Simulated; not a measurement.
AgI (zinc blende, F-43m) under volume change, the unnamed program at the PBE level (PAW), scaled uniformly.

```json
[
 {"V (Å³/atom)": "33.122", "E − E(relaxed) (meV/atom)": "29.2", "P (GPa)": "3.16", "gap on the k-mesh (eV)": "1.34"},
 {"V (Å³/atom)": "34.214", "E − E(relaxed) (meV/atom)": "[?]", "P (GPa)": "[?]", "gap on the k-mesh (eV)": "[?]"},
 {"V (Å³/atom)": "35.306", "E − E(relaxed) (meV/atom)": "[?]", "P (GPa)": "[?]", "gap on the k-mesh (eV)": "[?]"},
 {"V (Å³/atom)": "36.398", "E − E(relaxed) (meV/atom)": "0.0", "P (GPa)": "0.00", "gap on the k-mesh (eV)": "1.34"},
 {"V (Å³/atom)": "37.490", "E − E(relaxed) (meV/atom)": "2.5", "P (GPa)": "-0.71", "gap on the k-mesh (eV)": "1.35"},
 {"V (Å³/atom)": "38.582", "E − E(relaxed) (meV/atom)": "9.4", "P (GPa)": "-1.30", "gap on the k-mesh (eV)": "1.35"},
 {"V (Å³/atom)": "39.674", "E − E(relaxed) (meV/atom)": "20.0", "P (GPa)": "-1.78", "gap on the k-mesh (eV)": "1.35"}
]
```

Question: Some entries are withheld; supply them.

Answer: 
- 34.214, E − E(relaxed) (meV/atom): 12.1
- 34.214, P (GPa): 1.90
- 34.214, gap on the k-mesh (eV): 1.34
- 35.306, E − E(relaxed) (meV/atom): 2.8
- 35.306, P (GPa): 0.86
- 35.306, gap on the k-mesh (eV): 1.34

Question: What does a third-order Birch–Murnaghan fit give for V₀, B₀ and B′?

Answer: V₀ = 36.40 Å³/atom, B₀ = 26.0 GPa, B′ = 5.3.

Symmetry was held in the PBE relaxation. The run is not spin-polarised. Spin–orbit coupling is left out wherever it is not named.

Potentials: the later of the program's two PAW sets.
